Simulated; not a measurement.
Is this Hf₃B₂ stable against decomposition?

Computed with an electronic-structure code, DFT PBE, scalar-relativistic, plane waves, PAW. All cells share a 420 eV cutoff and Γ-centred k meshes spaced at most about 0.3 Å⁻¹ (about 0.25 or finer for metals, 2π included). No spin polarisation.

The zero of energy is the elements' standard structures at the same level; no fitted shifts are applied.

All energies are static (0 K, no zero-point motion). Spin–orbit coupling, which can matter for Hf, is left out.

The competitors are the elements and 4 reference phases of this chemical system (from databases or known types: HfB, HfB12, HfB2, HfB3), relaxed at the same level; other known phases may be missing.

The candidate was reached from: Ga3Ni2 type (P-3m1).

```cif
data_structure
_symmetry_space_group_name_H-M 'P-3m1'
_symmetry_Int_Tables_number 164
_cell_length_a 3.4583
_cell_length_b 3.4583
_cell_length_c 7.8772
_cell_angle_alpha 90.000
_cell_angle_beta 90.000
_cell_angle_gamma 120.000
_cell_volume 81.59
loop_
_atom_site_label
_atom_site_type_symbol
_atom_site_symmetry_multiplicity
_atom_site_Wyckoff_symbol
_atom_site_fract_x
_atom_site_fract_y
_atom_site_fract_z
_atom_site_occupancy
Hf1 Hf 2 d 0.66667 0.33333 0.33359 1
Hf2 Hf 1 a 0.00000 0.00000 0.00000 1
B1 B 2 d 0.66667 0.33333 0.81786 1
```

Task: Where does it stand against these competitors?

Result: Not stable. Its formation energy is -0.381 eV/atom. The lowest competing mixture at this composition is this:

```tsv
phase	space group	source	share of atoms	ΔE_f (eV/atom)
Hf	-	element	0.4000	-0.0012
HfB2	P6/mmm (No. 191)	COD	0.6000	-1.008
```

The lowest database cell of Hf (-0.0012) lies slightly below the reference, hence the non-zero entry.

The mixture lies at -0.605 eV/atom, and the candidate lies 0.22 eV/atom above it. The candidate matches no cell in the subsets of the Crystallography Open Database and the Materials Project at hand. A phase this far over the hull is unlikely to be made.
